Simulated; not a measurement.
Values for one crystal, relaxed and computed with r²SCAN (plane waves, PAW); other levels are named.

| Property | Result |
|---|---|
| Volume per atom | 26.49 Å³ |
| Electronic character | metallic (no gap) |
| Density of states at the Fermi level | 0.43 states/eV per atom (mean over ±0.08 eV) |
| Formation energy from the elements (no fitted shifts) | -0.62 eV/atom |

Question: Which of these materials gives this?
A. Li3In2, R-3m (Li on 6c, Li on 3a, In on 6c)
B. Ga3Ni2, La2O3 or Ni2Al3 type
C. YIn, CsCl type
D. CsHg2, Imma (Cs on 4e, Hg on 8h)

Answer: C, YIn, CsCl type

Space group Pm-3m (CsCl type). The workflow started from a Materials Project entry (that database holds measured and hypothetical structures alike); the Crystallography Open Database files this formula in space group No. 221, but the cells were not matched. Its standing as an ambient phase is unchecked. Symmetry was held in the r²SCAN relaxation; its stability against distortions is not shown here. The run is not spin-polarised. The references are the lowest solids computed at this level, not always the standard phases. Spin–orbit coupling is left out wherever it is not named.

Potentials: the later of the program's two PAW sets.
